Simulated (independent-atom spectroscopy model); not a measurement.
# Sr₇W₄O₁₉: ion backscattering

Material: Sr₇W₄O₁₉, density 6.881 g/cm³ (from a DFT-relaxed cell). Calculated for a thin film: kinematic factor at the mean atomic weight, Rutherford cross section in the laboratory frame with L'Ecuyer screening, area = atoms × cross section. Energy loss, isotope splitting and nuclear resonances are left out, resolution is ideal, and atoms about as light as the ion give no peak.

Conditions: 2 MeV ⁴He ions, scattering angle 150°.

```csv
energy (keV),assignment,relative intensity,kinematic factor,cross section (b/sr)
770,O,5.0,0.3848,0.0850
1686,Sr,46.4,0.8431,2.13
1844,W,100.0,0.9219,8.02
```

Q: How do the shares of the listed intensity compare with the atomic fractions?

A: W: 66.0 % of the intensity, 13.3 % of the atoms; Sr: 30.7 % of the intensity, 23.3 % of the atoms; O: 3.3 % of the intensity, 63.3 % of the atoms. The Rutherford cross section grows roughly as Z².
